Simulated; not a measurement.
Values for one crystal, relaxed and computed with an electronic-structure code at the r²SCAN level (PAW); other levels are named.

```yaml
volume_per_atom: 23.11 Å³
electronic_character: metallic (no gap)
Formation energy from the elements (no fitted shifts): -1.30 eV/atom
Density of states at the Fermi level: 0.12 states/eV per atom (mean over ±0.08 eV)
```

Q: Which compound is it?
A. TiSe2, CdI2 type
B. RuO2, rutile
C. Te2Pt, P-3m1 (Te on 2d, Pt on 1a)
D. ZrS, P4/nmm (Zr on 2c, S on 2c)

A: A, TiSe2, CdI2 type

Symmetry was held in the r²SCAN relaxation. The run is not spin-polarised. A crystal of weakly bound layers computed without a dispersion correction: the cell and the soft elastic constants depend strongly on that. The references are the lowest solids computed at this level, not always the standard phases. Spin–orbit coupling is left out wherever it is not named.

Potentials: the earlier of the program's two PAW sets.
